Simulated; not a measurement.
Is this ZrTi₂B₃ stable against decomposition?

Computed with an electronic-structure code, DFT PBE, scalar-relativistic, plane waves, PAW. All cells share a 420 eV cutoff and Γ-centred k meshes spaced about 0.3 Å⁻¹ or finer (0.25 for metals, 2π included). No spin polarisation.

Energies over the elements count from the elements' standard structures at the same level, with no fitted energy shifts.

These are static total energies at zero pressure.

The competitors are the elements and 12 reference phases of this chemical system (from databases or known types, among them Ti2B, Ti3B, Ti3B4, TiB, TiB2, ZrB, ZrB12, ZrB2), relaxed at the same level; other known phases may be missing.

The candidate was reached from: a cell proposed by chemical analogy.

```
Zr Ti B
1.0
     1.68505  -13.32559    0.00000
     1.68505   13.32559    0.00000
     0.00000    0.00000    3.11468
Zr Ti B
2 4 6
Direct
  0.05229 0.94771 0.25000
  0.94771 0.05229 0.75000
  0.28405 0.71595 0.75000
  0.37379 0.62621 0.25000
  0.71595 0.28405 0.25000
  0.62621 0.37379 0.75000
  0.48320 0.51680 0.25000
  0.51680 0.48320 0.75000
  0.84746 0.15254 0.75000
  0.81025 0.18975 0.25000
  0.15254 0.84746 0.25000
  0.18975 0.81025 0.75000
```

The lowest competing mixture at this composition:

| phase | space group | source | share of atoms | ΔE_f (eV/atom) |
| --- | --- | --- | --- | --- |
| Zr | - | element | 0.1389 | -0.0009 |
| Ti3B4 | Immm (No. 71) | Materials Project | 0.7778 | -0.942 |
| ZrB2 | P6/mmm (No. 191) | COD | 0.0833 | -1.020 |

The lowest database cell of Zr (-0.0009) lies slightly below the reference, hence the non-zero entry.

Question: What are the hull's energy here, the candidate's formation energy and its margin?

Answer: The hull lies at -0.818 eV/atom, the weighted sum of the last column. The candidate has -0.749 eV/atom, which is 69 meV/atom above it (68 meV/atom from unrounded values). The candidate matches no cell in the subsets of the Crystallography Open Database and the Materials Project at hand. It is metastable at best. Phonons aren't part of this comparison. It holds B–B chains (shortest 1.80 Å).
